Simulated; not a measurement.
According to plane-wave PAW LDA, HfO2 in the fluorite structure (Fm-3m) relaxes to a = 5.002 Å. Hf has 8 nearest neighbours from 2.17 Å (cubic); O has 4 nearest neighbours from 2.17 Å (tetrahedral). Against the elements it lies at -3.61 eV/atom, with no fitted shifts.

The Kohn–Sham gap is 3.66 eV (direct). The valence maximum lies at X and the conduction minimum at X (3 equivalent valleys). The electron mass is 0.68, 0.68, 1.1 mₑ (principal values). The hole mass is 0.28, 3.0, 3.0 mₑ (principal values).

An equation-of-state fit gives a bulk modulus of 2820 kbar. The relaxed-ion elastic constants in GPa are C11 = 606, C12 = 120, C44 = 75.0. The elastic constants imply a Debye temperature near 506 K. Perturbation theory gives ε∞ = 5.40. Letting the ions move raises it to ε0 = 34.8. Born charges are Hf +5.59, O -2.79 e. The phonon dispersion is unstable, down to 156i cm⁻¹. Without the LO–TO term the highest mode at Γ lies at 596 cm⁻¹.

This is a known high-temperature phase of the composition, computed here at zero pressure and temperature. Symmetry was held in the LDA relaxation. No spin polarisation was allowed. The references are the lowest solids computed at this level, not always the standard phases (solids in place of the gases). Spin–orbit coupling is left out wherever it is not named.

Potentials: the earlier of the program's two PAW sets. The files were generated under PBE; for other functionals the program regenerates the frozen cores, and for LDA and PBEsol the local potential too.
